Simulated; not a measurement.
Computed with an electronic-structure code (plane waves, PAW, 420 eV cutoff): PBEsol, scalar-relativistic, no spin polarisation, Γ-centred 6×6×6 mesh, 0.05 eV Gaussian smearing. The datasets are the program's generated set soft_2.

A crystal of composition X3Mg, relaxed at this level of theory, gives this pattern between 10° and 80°.

Cu Kα1 powder pattern (kinematic, no thermal factors).
2θ (°) (relative intensity): 18.14 (23), 25.76 (20), 31.68 (100), 36.75 (51), 41.27 (12), 45.42 (9), 52.95 (37), 56.44 (6), 59.79 (4), 63.03 (45), 66.18 (13), 69.26 (3), 72.28 (5), 78.17 (6)

Task: Which lattice and cell does the pattern come from?

Result: Cubic, space group Pm-3m (No. 221), a = 4.887 Å, b = 4.887 Å, c = 4.887 Å, α = 90.00°, β = 90.00°, γ = 90.00°. The line positions fix the lattice at most, not the space group, and lines under 1 % of the strongest aren't listed; this is the group of the computed cell.

The calculation on X3Mg, where X is one element, gave:

| Property | Result |
| --- | --- |
| Band gap | zero (metallic) |
| Density of states at the Fermi level | 1.8 states/(eV·atom) |
| f electrons (orthogonalised atomic orbitals) | X 0.45 |
| Formation energy from the elements (0 K, uncorrected) | 0.09 eV/atom (unstable against the elements) |
| Bulk modulus (Birch–Murnaghan) | 58 GPa |
| Pressure derivative B0′ | 3.3 |

Sites: X on 3c, Mg on 1a.

Task: Which element is X?
A. Ac
B. Ra
C. Th
D. Pa

Result: C. X is Th, so the compound is Th3Mg.

The cell came from substitution into a structure type; no database entry of this phase was matched, which doesn't show that none exists.

Spin–orbit coupling, which matters for such heavy elements, is left out.

Run times: 5 of the runs behind this (PBEsol single point; inputs of 4 atoms) took 2.2 to 8.9 s of wall time each (median 2.2 s), on 4 threads (processor not recorded). The program was a development build.
